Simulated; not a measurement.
Task: AlAs (wurtzite, space group No. 186) is relaxed with plane-wave PAW r²SCAN. What lattice parameters of the conventional cell result?

Result: a = 4.006 Å, c = 6.588 Å.

Task: Give the free coordinates with the occupied sites.

Result: In one choice of origin and axes:

```json
[
 {"atom": "Al", "site": "2b", "symmetry": "3m.", "x": "0.3333", "y": "0.6667", "z": "0.4998"},
 {"atom": "As", "site": "2b", "symmetry": "3m.", "x": "0.3333", "y": "0.6667", "z": "0.1254"}
]
```

Task: Is it a metal or does it have a gap at this level?

Result: A gap of 2.12 eV, indirect.

Space group P6_3mc (wurtzite). The cell is a constructed one: a structure type filled with these elements; the Crystallography Open Database copy checked does not list it. It is not the phase usual at ambient conditions (space group No. 216). The cell was relaxed with r²SCAN under the symmetry of its start; whether a distortion lowers the energy is not shown. Spin–orbit coupling is left out wherever it is not named.

Potentials: the later of the program's two PAW sets.
